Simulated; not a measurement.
**Relaxation: GdN**

Launch command:

```bash
dft run input.yaml --threads 2 --pin off --max-ram 4096MiB --backend cpu --events-out ev --progress --plain --runs-dir out
```

Input:

```yaml
crystal:
  lattice:
    - [2.46600974, 2.46600974, 0.0]
    - [-2.46600974, 2.46600974, 0.0]
    - [0.0, 0.0, 4.93201947]
  atoms:
    - { symbol: Gd, position: [0.0, 0.0, 0.0], spin: 7.0 }
    - { symbol: Gd, position: [0.5, 0.5, 0.5], spin: 7.0 }
    - { symbol: "N", position: [0.0, 0.0, 0.5] }
    - { symbol: "N", position: [0.5, 0.5, 0.0] }
kpoints:
  mp_grid: { grid: [7, 7, 5], shift: [0, 0, 0] }
magnetization:
  spin_polarized: true
scf:
  occupations: { method: gaussian, width: 0.0832 }
  lower_state_search: "off"
hamiltonian:
  pseudopotentials: { kind: paw }
  xc: r2scan
basis:
  ecutwfc: 500
  fft_grid_basis: typed
relax:
  max_steps: 60
  cell: { p_target: 0.0 }
output:
  forces: true
  stress: true
  eigenvalues: true
  bader: true
  populations: true
  elf: true
  write_potential: true
  volumetric_format: npy
  dos:
    e_range: [-12, 8]
    de: 0.05
    projected: { site_lists: { Gd: [Gd], "N": ["N"] } }
  write_density: true
checkpoint:
  read: saved_state
```

Origin of the cell: a known structure type with other elements, at an estimated volume, so it need not be a known compound.

The saved state is a converged single point of the same cell, with its larger moments on Gd1 up, Gd2 up.

Steps («new basis» is an SCF on plane waves selected anew at the same cell):

```tsv
step	ΔF (meV/atom)	max force component (eV/Å)	P (GPa)	volume (Å³)	SCF iterations	step was
1	0.0	0.000	4.15	59.99	9	accepted
2	4.9	0.000	-5.17	63.69	11	rejected
3	-4.5	0.000	-0.22	61.58	16	accepted
4	-4.5	0.000	-0.01	61.50	5	accepted
5	-4.8	0.000	0.00	61.50	9	new basis
```

The starting structure.

Space group Fm-3m (No. 225); the run's cell has a = 3.487 Å, b = 3.487 Å, c = 4.932 Å, α = 90.00°, β = 90.00°, γ = 90.00°. Shortest distances: Gd–N 2.47 Å, Gd–Gd 3.49 Å, N–N 3.49 Å.

The relaxed structure.

Space group Fm-3m (No. 225); the run's cell has a = 3.517 Å, b = 3.517 Å, c = 4.973 Å, α = 90.00°, β = 90.00°, γ = 90.00°. Shortest distances: Gd–N 2.49 Å, Gd–Gd 3.52 Å, N–N 3.52 Å.

```
CELL_PARAMETERS angstrom
2.48666 2.48666 0.00000
-2.48666 2.48666 0.00000
0.00000 0.00000 4.97275
ATOMIC_POSITIONS crystal
Gd 0.00000 0.00000 0.00000
Gd 0.50000 0.50000 0.50000
N 0.00000 0.00000 0.50000
N 0.50000 0.50000 0.00000
```

```yaml
Free_energy_lowered_by: 4.8 meV/atom
Volume_change: 2.52 %
Final_pressure: 0.00 GPa
Relaxation_steps_listed: 5
Site_moments_at_the_end_small_spheres_which_read_low: Gd1 +6.9, Gd2 +6.9 μB
Total_moment: 14.00 μB
```

Caveats: f shells without a U or exact exchange are poorly placed; no spin-orbit coupling, though heavy elements are present; the relaxation held the start's symmetry, so the end may be a saddle point.

The run took 81 s on 2 threads of Arm Neoverse V1, on a shared host, peak memory 0.59 GiB, from a saved density.
